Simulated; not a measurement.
Starting cell, NbO$_{2}$ (rutile):

```
NbO2
1.0
    9.77897     0.00000     0.00000
    4.88949     4.88949     0.00000
    0.00000     0.00000     2.86664
Nb O
4 8
Cartesian
 12.22371   2.44474   1.43332
  7.33423   2.44474   1.43332
  0.00000   0.00000   0.00000
  4.88949   0.00000   0.00000
 13.25678   3.47781   0.00000
  8.36729   3.47781   0.00000
  1.41168   1.41168   0.00000
  6.30116   1.41168   0.00000
  3.85642   1.03307   1.43332
  8.74590   1.03307   1.43332
 10.81204   3.85642   1.43332
  5.92255   3.85642   1.43332
```

A phonon eigenvector at M = (0.5, 0.5, 0.0) is frozen into this cell: atom i moves by Q times the vector below, so Q is the largest atomic displacement, in Å. The cell is held. It is one choice among 2 degenerate patterns. (q is in reciprocal vectors of the primitive cell; the cell shown is doubled to hold the pattern.)

```tsv
atom	x	y	z
Nb1	0.005	0.164	0.000
Nb2	-0.005	-0.164	0.000
Nb3	-0.200	0.115	0.000
Nb4	0.200	-0.115	0.000
O5	-0.706	0.708	0.000
O6	0.706	-0.708	0.000
O7	-0.706	0.708	0.000
O8	0.706	-0.708	0.000
O9	0.382	0.378	0.000
O10	-0.382	-0.378	0.000
O11	0.382	0.378	0.000
O12	-0.382	-0.378	0.000
```

Calculation: LDA (plane waves to 420 eV, PAW, scalar-relativistic). k mesh 10×10×16 (Γ-centred), Fermi-Dirac smearing 0.05 eV. With partly filled bands, energies and forces of such displacements shift with the k mesh and the smearing. NbO2 is run without spin polarisation and with no Hubbard U. NbO2 was relaxed with its symmetry unable to fall. This structure of NbO2 comes from the Materials Project and wasn't matched to a measured cell, so whether it has been observed is unchecked; the measured ambient cells at hand have space group No. 88.

```json
[
 {"Q (Å)": "-0.180", "−dE/dQ from forces (eV/Å)": "3.736"},
 {"Q (Å)": "-0.150", "−dE/dQ from forces (eV/Å)": "3.023"},
 {"Q (Å)": "-0.120", "−dE/dQ from forces (eV/Å)": "2.354"},
 {"Q (Å)": "-0.090", "−dE/dQ from forces (eV/Å)": "1.727"},
 {"Q (Å)": "-0.060", "−dE/dQ from forces (eV/Å)": "1.136"},
 {"Q (Å)": "-0.030", "−dE/dQ from forces (eV/Å)": "0.567"},
 {"Q (Å)": "0.000", "−dE/dQ from forces (eV/Å)": "0.000"},
 {"Q (Å)": "0.030", "−dE/dQ from forces (eV/Å)": "-0.567"},
 {"Q (Å)": "0.060", "−dE/dQ from forces (eV/Å)": "-1.136"},
 {"Q (Å)": "0.090", "−dE/dQ from forces (eV/Å)": "-1.727"},
 {"Q (Å)": "0.120", "−dE/dQ from forces (eV/Å)": "-2.354"},
 {"Q (Å)": "0.150", "−dE/dQ from forces (eV/Å)": "-3.023"},
 {"Q (Å)": "0.180", "−dE/dQ from forces (eV/Å)": "-3.736"}
]
```

Q: What harmonic wavenumber does the curvature at Q = 0 give?

A: 230 cm⁻¹. E″ = 18.88 eV/Å², M = Σ mᵢ|uᵢ|² = 97.3 u, ν̃ = 521.5·√(|E″|/M).

(For displaced atoms, the force is minus the slope of the energy, and its curvature is a force constant, which sets phonon frequencies.)
